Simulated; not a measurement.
YbSi₂Rh₂:
```
CELL_PARAMETERS angstrom
     -2.02119     2.02119     4.96842
      2.02119    -2.02119     4.96842
      2.02119     2.02119    -4.96842
ATOMIC_POSITIONS crystal
  Yb 0.00000 0.00000 0.00000
  Si 0.62419 0.62419 0.00000
  Si 0.37581 0.37581 0.00000
  Rh 0.25000 0.75000 0.50000
  Rh 0.75000 0.25000 0.50000
```

Relaxed with r²SCAN. Special points in fractions of this cell's reciprocal vectors: Γ (0.000, 0.000, 0.000); X (0.000, 0.000, 0.500); P (0.250, 0.250, 0.250); N (0.000, 0.500, 0.000); M (0.500, 0.500, -0.500); S (0.291, 0.709, -0.291); S0 (-0.291, 0.291, 0.291); R (-0.083, 0.083, 0.500); G (0.500, 0.500, -0.083).

Task: List the band energies nearest the Fermi level at these points for r²SCAN in a plane-wave PAW code.

Result: In eV from the Fermi level; about four levels below and three above (degenerate sets whole), none deeper than 8.9 eV; points with the same levels are listed once.

```
k                    below                above
-  -----------------------  -------------------
Γ  -0.30 -0.29 -0.29 -0.22  0.06 0.49 2.65 2.65
X  -0.31 -0.31 -0.29 -0.25       0.62 1.00 3.81
P  -0.31 -0.30 -0.30 -0.25       0.86 0.86 3.57
N  -0.34 -0.30 -0.27 -0.20       0.50 2.44 2.88
M  -0.34 -0.30 -0.30 -0.30       0.01 0.01 0.06
S  -0.36 -0.35 -0.31 -0.27       0.56 0.69 1.16
R  -0.32 -0.31 -0.27 -0.12       0.62 1.22 3.88
```

Space group I4/mmm. The first step of the workflow began from a Materials Project structure, measured or hypothetical; the Crystallography Open Database copy checked does not list it. Whether it is the stable phase at ambient conditions was not checked. Symmetry was held in the r²SCAN relaxation; its stability against distortions is not shown here. No spin polarisation was allowed. The 4f shell is in the valence. No Hubbard U is applied. Spin–orbit coupling is left out wherever it is not named.

Potentials: the later of the program's two PAW sets.
